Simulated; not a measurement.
Here is the system:

I:
```yaml
crystal:
  lattice:
    - [3.75277, -2.19668, 0.00000]
    - [3.75277, 2.19668, 0.00000]
    - [0.00000, 0.00000, 9.62407]
  atoms:
    - { symbol: I, position: [0.82645, 0.17355, 0.12276] }
    - { symbol: I, position: [0.17355, 0.82645, 0.87724] }
    - { symbol: I, position: [0.32645, 0.67355, 0.37724] }
    - { symbol: I, position: [0.67355, 0.32645, 0.62276] }
```

This is the PBEsol-relaxed structure.

All from the unnamed program at the PBEsol level (PAW), unless another level is named. Predict the smallest direct gap on the standard path.

1.06 eV.

Predict the band gap.

0.79 eV (indirect).

And the valence-band maximum?

at Γ.

Space group Cmce (molecular I2 type). Symmetry was held in the PBEsol relaxation. A crystal of weakly bound units computed without a dispersion correction: the cell and the soft elastic constants depend strongly on that. Scalar-relativistic: spin–orbit coupling is off unless named, which matters more the heavier the elements.

Potentials: the earlier of the program's two PAW sets. The files were generated under PBE; for other functionals the program regenerates the frozen cores, and for LDA and PBEsol the local potential too.
